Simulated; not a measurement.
Li₂S:
```
Li2S
1.0
    0.00000     2.78346     2.78346
    2.78346     0.00000     2.78346
    2.78346     2.78346     0.00000
Li S
2 1
Direct
  0.75000   0.75000   0.75000
  0.25000   0.25000   0.25000
  0.00000   0.00000   0.00000
```

Relaxed with LDA. Special points in fractions of this cell's reciprocal vectors: Γ (0.000, 0.000, 0.000); X (0.500, 0.000, 0.500); U (0.625, 0.250, 0.625); K (0.375, 0.375, 0.750); L (0.500, 0.500, 0.500); W (0.500, 0.250, 0.750).

Task: List the band energies nearest the valence-band maximum at these points for the unnamed program at the LDA level (PAW).

Result: In eV from the valence-band maximum; about four levels below and three above (degenerate sets whole), none deeper than 8.9 eV; points with the same levels are listed once.

```
k              below                  above
-  -----------------  ---------------------
Γ     0.00 0.00 0.00    4.42 6.02 6.02 6.02
X  -2.34 -1.61 -1.61  3.12 7.14 11.33 11.33
U  -2.32 -2.14 -1.31         4.43 8.15 9.61
L  -3.17 -0.58 -0.58         6.25 6.39 6.39
W  -2.02 -2.00 -2.00    5.40 7.27 8.99 8.99
```

Space group Fm-3m (anti-fluorite). The LDA relaxation kept the symmetry of its start.

Potentials: the later of the program's two PAW sets.
